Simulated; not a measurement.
CmBi: input and output of an SCF run

The cell (2 atoms) is CmBi as an experimental structure (space group Fm-3m). Source: COD entry 1527406; it may be a high-temperature, high-pressure or metastable form.

These are results of DFT, PBE+U, PAW, plane waves, scalar-relativistic (development build ahead of 0.2.0), not measurements.

Input file:

```yaml
crystal:
  lattice:
    - [0.0, 3.164, 3.164]
    - [3.164, 0.0, 3.164]
    - [3.164, 3.164, 0.0]
  atoms:
    - { symbol: Bi, position: [0.0, 0.0, 0.0] }
    - { symbol: Cm, position: [0.5, 0.5, 0.5], spin: 7.68 }
magnetization:
  spin_polarized: true
  initial_magnetization: 7.68
  spin_locking: { lock_magnetization: hard }
hamiltonian:
  xc: pbe
  pseudopotentials: { kind: paw }
  hubbard: { sites: [{ species: Cm, l: f, u_eff: 6.9 }] }
basis:
  ecutwfc: 420
kpoints:
  mp_grid: { grid: [8, 8, 8] }
scf:
  occupations: { method: fermi_dirac, width: 0.1 }
  lower_state_search: "off"
  max_iter: 150
output:
  forces: true
  stress: true
```

The run was started with:
```sh
dft run input.yaml --threads 2 --pin off --max-ram 5120MiB --backend cpu --events-out ev --progress --plain --runs-dir out
```

Program output, abridged:

```
Warning: output.stress: scf.convergence.dr2_threshold = 1e-7 eV (the SCF's general default) is looser than the 2e-10 eV advised for a printed stress (1e-10 eV for each atom of the cell: 2). [...]
Bi: projections on atomic orbitals take those of the free atom [Xe 4f14] 5d10 6s2 6p3, of charge +0.00 (hamiltonian.pseudopotentials.projection_atoms); the dataset's partial waves leave at most 4.7e-5 of an orbital's norm unspanned inside its sphere
Cm: projections on atomic orbitals take those of the free atom [Xe 4f14 5d10] 5f7 6s2 6p6 6d1 7s2, of charge +0.00 (hamiltonian.pseudopotentials.projection_atoms); the dataset's partial waves leave at most 1.5e-4 of an orbital's norm unspanned inside its sphere
Pseudopotentials: kind: paw
Pseudopotential: Bi, paw, valence charge 15, recommended cutoff 420 eV (normal), Bi.paw
Pseudopotential: Cm, paw, valence charge 18, recommended cutoff 420 eV (normal), Cm.paw
Functional definition: PBE
Crystal: 2 atoms, lattice volume = 63.349 Å³
Basis set: ecut = 420 eV, 1243 PW (Γ), exchange–correlation on 60×60×60 points (8 copies of the dense FFT grid, shifted against one another)
Bands: 25, of which v1, the nominal top of the filled ones, is band 17 counted from 1 (16 counted from 0)
Symmetry: 48 space group operations
Space group: Fm-3m (ITA 225), of the structure as read, at distance tolerance 4.0e-5 Å
Magnetic group: BNS 225.116 (UNI 1618), of the structure as read, at distance tolerance 4.0e-5 Å
k-points: 29 of 512
Non-local potential: Bi, projectors of the file, l = 0: 2, l = 1: 2, l = 2: 2, l = 3: 2
Non-local potential: Cm, projectors of the file, l = 0: 3, l = 1: 2, l = 2: 2, l = 3: 3
Initial density: superposition of atomic densities (chi_scale 0.1, normalization cell)
Starting moments: Σ|m| = 7.68 μB on 1 of 2 sites
Initial wavefunctions: pseudopotential atomic-orbital guess
Functional: x = pbe(κ = 0.804, μ = 0.2195149727645171), c = pbe(β = 0.06672455060314922)
iter 1 solved again at ethr=1.54e-3 eV; its pass at ethr=3.10e-3 eV (dr2=5.08e-1 eV) is discarded
SCF iter   1: F=—  HF=-28590.368859 eV  |F-HF|=—  |Δ(HF+E_count)|=         —  Δρ=1.13e-1 (↑9.46e-2 ↓1.13e-1)  dr2=5.06e-1  dr2_m=6.23e0  M=7.680 μB ∫|m|=7.690 μB  β_m=0.30  ethr=1.54e-3  ⟨swp⟩=1.0  Hψ=7623  notcnv=0
preconditioner: auto → Kerker (q_TF=auto, 2.447 Å⁻¹)  [metal: Δε(μ)=0.127 eV  Ē_g=15.310 eV  σ=0.100 eV  W_gap=0.30  n_scr=14 (ndim 8)  ℏωp=26.0 eV  f_vac=0.000  D(μ)=1.29/eV (n_scr^D=8)]
spin=Collinear: Kerker preconditioning applied to the charge; magnetization (m = ρ↑ − ρ↓) channel mixes plain (no charge-response kernel on spin).
SCF iter   2: F=—  HF=-28590.925976 eV  |F-HF|=—  |Δ(HF+E_count)|=   5.57e-1  Δρ=8.07e-2 (↑7.06e-2 ↓8.07e-2)  dr2=2.47e-1  dr2_m=3.29e0  M=7.680 μB ∫|m|=7.686 μB  β_m=0.65  ethr=1.53e-3  ⟨swp⟩=2.0  Hψ=2212  notcnv=0
SCF iter   3: F=—  HF=-28591.552369 eV  |F-HF|=—  |Δ(HF+E_count)|=   6.26e-1  Δρ=3.61e-3 (↑3.61e-3 ↓2.56e-3)  dr2=1.38e-2  dr2_m=3.87e-3  M=7.680 μB ∫|m|=7.680 μB  β_m=0.62  ethr=7.50e-4  ⟨swp⟩=2.5  Hψ=3297  notcnv=0  defer=2
SCF iter   4: F=—  HF=-28591.551339 eV  |F-HF|=—  |Δ(HF+E_count)|=   1.03e-3  Δρ=1.32e-3 (↑1.32e-3 ↓1.05e-3)  dr2=4.68e-3  dr2_m=9.51e-5  M=7.680 μB ∫|m|=7.680 μB  β_m=0.81  ethr=4.19e-5  ⟨swp⟩=2.0  Hψ=2257  notcnv=0  defer=2
SCF iter   5: F=—  HF=-28591.551545 eV  |F-HF|=—  |Δ(HF+E_count)|=   2.06e-4  Δρ=3.02e-4 (↑3.02e-4 ↓2.99e-4)  dr2=3.20e-4  dr2_m=8.32e-6  M=7.680 μB ∫|m|=7.680 μB  β_m=0.89  ethr=1.42e-5  ⟨swp⟩=2.4  Hψ=1993  notcnv=0  defer=2
SCF iter   6: F=—  HF=-28591.551565 eV  |F-HF|=—  |Δ(HF+E_count)|=   2.02e-5  Δρ=5.92e-5 (↑4.26e-5 ↓5.92e-5)  dr2=3.63e-6  dr2_m=8.14e-7  M=7.680 μB ∫|m|=7.680 μB  β_m=0.95  ethr=9.71e-7  ⟨swp⟩=2.1  Hψ=2031  notcnv=0  defer=2
SCF iter   7: F=—  HF=-28591.551577 eV  |F-HF|=—  |Δ(HF+E_count)|=   1.23e-5  Δρ=1.33e-5 (↑1.33e-5 ↓1.29e-5)  dr2=3.98e-7  dr2_m=2.36e-8  M=7.680 μB ∫|m|=7.680 μB  β_m=0.97  ethr=1.10e-8  ⟨swp⟩=2.2  Hψ=2265  notcnv=0  defer=2
SCF iter   8: F=-28591.551577 eV  HF=-28591.551577 eV  |F-HF|=1.30e-8  |Δ(HF+E_count)|=   2.43e-7  Δρ=3.39e-6 (↑2.99e-6 ↓3.39e-6)  dr2=2.93e-8  dr2_m=1.40e-9  M=7.680 μB ∫|m|=7.680 μB  ethr=3.03e-10  ⟨swp⟩=4.8  Hψ=4536  notcnv=0
the last iteration of the SCF fills more bands at one k-point than at another: 20 at σ=↑ k=0 and 21 at σ=↑ k=5; 10 at σ=↓ k=0 and 13 at σ=↓ k=2 (a band counts as filled where it holds over half of its capacity, the bands of one level by their mean; [...]
SCF 1 converged in 8 iterations: F = -28591.551577 eV  dr2 = 2.93e-8
  greatest PAW one-centre occupation: 0.994 electrons in one spin orbital (limit 2), on the Cm atom at site 1 (counted from 0), in its partial waves of l = 0
SCF converged after 8 iterations
Stability checked in part: among states of this total moment the steps that led to this state did not find it unstable. No probe was made; neither looks for a lower state of another moment (fixed_total_moment; see scf.lower_state_search)
Magnetization: 7.6800 μB (20.3400 up, 12.6600 down)
Absolute magnetization: 7.6800 μB (∫|ρ↑−ρ↓|, with the PAW one-centre terms)
Spin contamination: 0.0153 ħ² per cell (⟨S²⟩ above its minimum at these occupations)
Per-site moments (μB) at R_I (Å): [(0.0710, 1.3051), (7.0967, 1.3051)]
Free energy (F): -28591.551577 eV
Harris-Foulkes:  -28591.551577 eV  (|F-HF|=1.30e-8)
Internal energy: -28591.509901 eV  (E = F + TS)
E sigma→0 (E₀):  -28591.530739 eV
Entropy (-TS):   -0.041677 eV (-20.838 meV/atom)
Fermi energy:    12.962294 (↑ 13.802292, ↓ 12.122296) eV
--- Per-component energies (eV) ---
  E_band       = -104.951334
  E_kinetic    = 662.205089
  E_local      = -3341.492044  (includes V_loc(G=0)·N_el)
  E_nonlocal   = 1336.807876
  E_hartree    = 1180.247972
  E_xc         = -327.825586
  E_vxc        = -337.466535  (∫ρ·V_xc dr)
  E_hubbard    = 0.113489  (on-site DFT+U / exact-exchange correction)
  E_vhub       = -23.985382  (the Hubbard potential's part of the band-sum identity)
  E_paw        = -24568.163322  (= ΣΔE_a)
  E_vpaw       = -761.511315  (= ΣTr[D̂ρ^β])
  E_aug_tail   = -0.000440  (compensation charges beyond the density's cutoff)
  E_ewald      = -3533.402935
  E_smearing   = -0.041677  (= −TS)
  E_closure    = -0.000000  (closes the sum)
  Σ components = -28591.551577   (vs F -28591.551577, Δ=0.00e0)
--- Forces (eV/Å), atoms counted from 1 ---
  atom   1  Bi    -0.00000000     0.00000000     0.00000000
  atom   2  Cm     0.00000000    -0.00000000    -0.00000000
  max |Σ_I F_I| component: 4.75e-29 eV/Å
--- Stress (GPa, compression-positive) ---
        4.872421       0.000000       0.000000
       -0.000000       4.872421      -0.000000
        0.000000       0.000000       4.872421
  P = ⅓ Tr σ = 4.8724 GPa (48.724 kbar)
```

Spin–orbit coupling is left out, so orbital moments of the f shell are missing. The cell's symmetry can hold the f shell in a filling that isn't the lowest. A static U favours moments and orbital order; the result depends on U and need not be the measured state.

The run took 3.4 s on 2 threads of Arm Neoverse V2 (shared host), peak memory 0.42 GiB.
